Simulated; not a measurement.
MnPt:
```xyz
4
Lattice="4.0096 0.0000 0.0000 0.0000 4.0096 0.0000 0.0000 0.0000 3.6617" Properties=species:S:1:pos:R:3 pbc="T T T"
Mn     0.0000     0.0000     0.0000
Mn     2.0048     2.0048     0.0000
Pt     2.0048     0.0000     1.8308
Pt     0.0000     2.0048     1.8308
```
The run is spin-polarised; directions of the spins, atom by atom: ↑ ↓ 0 0.

Relaxed with r²SCAN. Special points in fractions of this cell's reciprocal vectors: Γ (0.000, 0.000, 0.000); X (0.000, 0.500, 0.000); M (0.500, 0.500, 0.000); Z (0.000, 0.000, 0.500); R (0.000, 0.500, 0.500); A (0.500, 0.500, 0.500).

**Question.** List the band energies nearest the Fermi level at these points for r²SCAN in a plane-wave PAW code.

**Answer.** In eV from the Fermi level; about four levels below and three above (degenerate sets whole), none deeper than 8.9 eV; points with the same levels are listed once.

```tsv
k	below	above
Γ ↑	-1.26 -1.08 -1.08 -0.21	0.62 0.62 1.71
X ↑	-2.93 -2.90 -2.29 -1.11	0.89 0.91 1.30
M ↑	-3.26 -3.26 -2.39 -2.28 -2.09	0.82 0.82 1.08 1.08
Z ↑	-2.89 -2.89 -2.25 -1.62 -0.21	0.25 0.25 0.58
R ↑	-2.81 -2.81 -2.64 -1.79	0.04 0.98 1.11
A ↑	-1.23 -1.23 -1.16 -1.11 -0.80	1.21 1.21 1.71
```

Space group P4/mmm (L1₀ or tetragonal B2). The start of the workflow was typed in or built on a structure type; the Crystallography Open Database files this formula in space group No. 123, but the cells were not matched. Its standing as an ambient phase is unchecked. The r²SCAN relaxation kept the symmetry of its start, as lowered by the spin order; whether a distortion lowers the energy is not shown. Spin order of the final state: antiferromagnetic, chosen from 5 collinear starts compared on coarse meshes (ties went to the first, and starts can fall back to one state), not a proven ground state. Other orbital occupations within this spin state were not tried. Point labels and valley counts follow the cell and symmetry of the run, lower than the named group. Spin–orbit coupling is left out wherever it is not named.

Potentials: the earlier of the program's two PAW sets. The files were generated under PBE; for other functionals the program regenerates the frozen cores, and for LDA and PBEsol the local potential too.
